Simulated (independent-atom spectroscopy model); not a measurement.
# X-ray reflectivity of CuO / Si

Model calculation of the specular X-ray reflectivity by Parratt recursion with Névot-Croce roughness and Henke factors; no beam divergence or background; θ is the grazing angle of incidence, not 2θ. Photon energy 8047.8 eV; layers from the top.

```
layer  density (g/cm³)  thickness (nm)  roughness of its top (nm)
  CuO             5.66            1.74                       0.58
   Si             2.33       substrate                       0.19
```

(θ (°), log₁₀ R): (0.100, -0.01), (0.150, -0.01), (0.200, -0.03), (0.250, -0.71), (0.300, -1.16), (0.350, -1.44), (0.400, -1.65), (0.450, -1.82), (0.500, -1.97), (0.550, -2.10), (0.600, -2.22), (0.650, -2.33), (0.700, -2.43), (0.750, -2.53), (0.800, -2.63), (0.850, -2.72), (0.900, -2.81), (0.950, -2.90), (1.000, -2.99), (1.050, -3.08), (1.100, -3.17), (1.150, -3.26), (1.200, -3.35), (1.250, -3.44), (1.300, -3.53), (1.350, -3.62), (1.400, -3.71), (1.450, -3.81), (1.500, -3.90), (1.550, -4.00), (1.600, -4.10), (1.650, -4.20), (1.700, -4.31), (1.750, -4.42), (1.800, -4.53), (1.850, -4.64), (1.900, -4.75), (1.950, -4.87), (2.000, -4.98), (2.050, -5.10), (2.100, -5.21), (2.150, -5.32), (2.200, -5.42), (2.250, -5.51), (2.300, -5.59), (2.350, -5.66), (2.400, -5.71), (2.450, -5.76), (2.500, -5.79), (2.550, -5.81)

The reflectivity stays below one half from 0.25° on. Away from its ends the grid shows no minima deeper than 0.02 in log₁₀ R, and log₁₀ R is -5.8 at 2.55°.
